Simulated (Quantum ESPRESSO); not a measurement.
How field gradients follow strain in LiBeH$_{3}$ (C2)

```
CELL_PARAMETERS angstrom
      4.56923    -1.94931     0.00000
      4.56923     1.94931     0.00000
     -0.87922     0.00000     5.06464
ATOMIC_POSITIONS crystal
  Li 0.19268 0.05832 0.36755
  Li 0.94168 0.80732 0.63245
  Be 0.34695 0.09731 0.84965
  Be 0.90269 0.65305 0.15035
  H  0.14012 0.01288 0.72355
  H  0.98712 0.85988 0.27645
  H  0.38207 0.26195 0.67025
  H  0.73805 0.61793 0.32975
  H  0.25460 0.27006 0.11194
  H  0.72994 0.74540 0.88806
```
The geometry is a computed Materials Project entry, not a measured one. It is LiBeH3 in C2; whether this form has been observed was not checked. Stability against distortions was not tested.

Isotropic strain: all lattice vectors are scaled together, so the volume changes by about three times as much; fractional positions kept.

Method: field gradients by a PBE PAW density (pw.x of a modified build of Quantum ESPRESSO, JTH datasets) with the all-electron reconstruction of Petrilli and co-workers, 30 Ha, k-mesh 6×6×5 through Γ. Values are those of the named site's first atom. Cores are frozen. Against all-electron runs on small test molecules, this scheme's |Vzz| missed by +6 % on Li, −3 to +1 % on H. Be had no test against all-electron runs. Static lattice: thermal averaging is not included.

Unchanged cell: Vzz H1 (a.u.) = 0.120, Vzz H2 (a.u.) = 0.078, Vzz H3 (a.u.) = 0.116.

### Question
How do these values move along the path (lattice scale factor: 0.98, 1.02)?

### Answer
| lattice scale factor | Vzz H1 (a.u.) | Vzz H2 (a.u.) | Vzz H3 (a.u.) |
|---|---|---|---|
| 0.98 | 0.132 | 0.087 | 0.127 |
| 1 | 0.120 | 0.078 | 0.116 |
| 1.02 | 0.108 | 0.070 | 0.105 |
